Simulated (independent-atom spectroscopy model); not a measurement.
**Ion backscattering of SmHgPd**

Material: SmHgPd, density 11.649 g/cm³ (from a cell in the Crystallography Open Database). Simulated ion backscattering from a thin film (Rutherford cross sections with L'Ecuyer screening, mean atomic weights, no energy loss or resonances); ideal resolution, and atoms about as light as the ion give no peak.

Input settings:

```yaml
task: "rbs"
elements: ["Sm", "Hg", "Pd"]
counts: [1, 1, 1]
density: 11.649   # g/cm^3
ion: "Li"
ion_energy: 2.0   # MeV
scattering_angle: 170   # deg
```

Conditions: 2 MeV ⁷Li ions, scattering angle 170°.

```csv
energy (keV),assignment,relative intensity,kinematic factor,cross section (b/sr)
1539,Pd,33.3,0.7694,6.13
1662,Sm,60.4,0.8308,11.1
1741,Hg,100.0,0.8703,18.4
```

Problem. How do the shares of the listed intensity compare with the atomic fractions?

Solution. Hg: 51.6 % of the intensity, 33.3 % of the atoms; Sm: 31.2 % of the intensity, 33.3 % of the atoms; Pd: 17.2 % of the intensity, 33.3 % of the atoms. The Rutherford cross section grows roughly as Z².
